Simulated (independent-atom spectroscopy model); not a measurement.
Electron backscattering and penetration of Li₄CrTe₃O₁₂

Material: Li₄CrTe₃O₁₂, density 4.803 g/cm³ (from a DFT-relaxed cell). Monte Carlo simulation with 6000 electron tracks, free-atom Dirac elastic cross sections and the Joy-Luo stopping power; no straggling, secondaries or channelling.

Input settings:

```yaml
task: "sem"
elements: ["Li", "Cr", "Te", "O"]
counts: [4, 1, 3, 12]
density: 4.803   # g/cm^3
beam_energy: [3, 5, 50]   # keV
tilt: 0   # deg
```

Beam tilt 0° from the normal.

```
beam (keV)  backscatter coefficient  mean exit energy / beam energy  depth holding 99 % of tracks (nm)  median deposition depth (nm)  radius holding 90 % of exits (nm)
         3                     0.27                            0.68                                 95                            30                                 47
         5                     0.28                            0.69                                210                            68                                110
        50                     0.30                            0.68                               8800                          2800                               5300
```

Run: 1.7 s of CPU time on 1 thread of Intel(R) Xeon(R) Processor @ 2.60GHz (shared host), peak memory 0.87 GiB.
